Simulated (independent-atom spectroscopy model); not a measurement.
Calculated for a thin film: kinematic factor at the mean atomic weight, Rutherford cross section in the laboratory frame with L'Ecuyer screening, area = atoms × cross section. Energy loss, isotope splitting and nuclear resonances are left out, resolution is ideal, and atoms about as light as the ion give no peak. Conditions: 1 MeV ⁴He ions, scattering angle 170°.

Question: Which composition gives this spectrum?

```tsv
energy (keV)	relative intensity
608	16.1
875	40.0
891	100.0
```

In this model the signal per atom, relative to the largest, is 0.0807 for the peak at 608, 0.799 for the peak at 875, 1.00 for the peak at 891.

A. Ba₂SnS₄
B. Ba₃SnS₅
C. BaSn₂S₃
D. BaSnS₂

Answer: A. Assignments: 608 S, 875 Sn, 891 Ba. Intensity over signal per atom gives S 16.1/0.0807 ≈ 200, Sn 40.0/0.799 ≈ 50, Ba 100.0/1.00 ≈ 100, in the ratio 4 : 1 : 2.
